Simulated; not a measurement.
Problem. CsCdF3 (cubic perovskite, Pm-3m) is relaxed with PBEsol (plane waves, PAW). What lattice parameters of the conventional cell result?

Solution. a = 4.462 Å.

Problem. Is it a metal or does it have a gap at this level?

Solution. A gap of 3.23 eV, indirect.

The first step of the workflow began from a Materials Project structure, measured or hypothetical; the Crystallography Open Database copy checked does not list it. Whether it is the stable phase at ambient conditions was not checked. The PBEsol relaxation kept the symmetry of its start; whether a distortion lowers the energy is not shown. Scalar-relativistic: spin–orbit coupling is off unless named, which matters more the heavier the elements.

Potentials: the later of the program's two PAW sets.
